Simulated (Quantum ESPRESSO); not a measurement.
## Band energies of WTe2

```
WTe2
1.0
    3.49941     0.00000     0.00000
   -1.74970     3.03058     0.00000
    0.00000     0.00000    13.73039
Te W
4 2
Direct
  0.33333   0.66667   0.88299
  0.66667   0.33333   0.11701
  0.66667   0.33333   0.38299
  0.33333   0.66667   0.61701
  0.33333   0.66667   0.25000
  0.66667   0.33333   0.75000
```

PBE (stringent potentials; Quantum ESPRESSO, PseudoDojo norm-conserving, 107 Ry, without SOC); path ΓMKΓALHA,LM,KH; energies in eV from the valence-band maximum.

```csv
k (1/Å),point,band 58,band 59,band 60,band 61,band 62,band 63,band 64,band 65
0.00,Γ,-1.02,-0.96,-0.96,-0.42,-0.03,2.92,2.92,3.09
0.21,,-1.17,-1.17,-1.09,-0.25,-0.21,2.54,2.55,2.62
0.62,,-1.44,-1.34,-1.22,-1.13,-0.95,1.18,1.74,1.87
1.04,M,-2.07,-1.34,-1.19,-0.83,-0.42,1.69,1.74,1.74
1.44,,-3.12,-2.11,-1.86,-0.61,-0.20,1.33,1.39,1.40
1.64,K,-3.43,-2.01,-2.01,-0.38,0.00,1.07,1.07,1.11
1.81,,-3.16,-2.05,-1.85,-0.56,-0.23,1.19,1.25,1.41
2.15,,-2.22,-1.42,-1.34,-0.79,-0.60,0.68,1.58,1.72
2.49,,-1.62,-1.15,-1.11,-0.52,-0.36,1.80,2.13,2.27
2.83,Γ,-1.02,-0.96,-0.96,-0.42,-0.03,2.92,2.92,3.09
2.83,A,-0.99,-0.99,-0.99,-0.13,-0.13,2.95,2.95,2.95
3.00,,-1.14,-1.09,-1.09,-0.18,-0.18,2.63,2.63,2.84
3.35,,-1.72,-1.24,-1.24,-1.04,-1.04,1.59,1.59,2.08
3.70,,-2.19,-1.29,-1.29,-0.69,-0.69,1.70,1.70,1.77
3.87,L,-2.22,-1.23,-1.23,-0.62,-0.62,1.71,1.71,2.01
4.07,,-2.22,-1.96,-1.96,-0.57,-0.57,1.68,1.68,2.03
4.47,H,-2.94,-2.27,-2.27,-0.24,-0.24,1.07,1.07,1.73
4.77,,-2.93,-1.97,-1.97,-0.58,-0.58,1.35,1.35,1.89
5.07,,-1.91,-1.35,-1.35,-0.75,-0.75,1.16,1.16,1.90
5.37,,-1.54,-1.15,-1.15,-0.38,-0.38,2.17,2.17,2.41
5.66,A,-0.99,-0.99,-0.99,-0.13,-0.13,2.95,2.95,2.95
5.66,L,-2.22,-1.23,-1.23,-0.62,-0.62,1.71,1.71,2.01
5.89,M,-2.07,-1.34,-1.19,-0.83,-0.42,1.69,1.74,1.74
5.89,K,-3.43,-2.01,-2.01,-0.38,0.00,1.07,1.07,1.11
6.12,H,-2.94,-2.27,-2.27,-0.24,-0.24,1.07,1.07,1.73
```

The PBE gap is indirect, 0.68 eV, from K to 43 % of the way from K to Γ; the smallest direct gap is 1.07 eV.

Spin-orbit coupling is left out, which matters for elements this heavy: edges can move by tenths of an eV.

Geometry relaxed with PBE+D3(BJ).

The structure is a Materials Project entry; no match was found in the copy of COD used, and its stability was not checked.
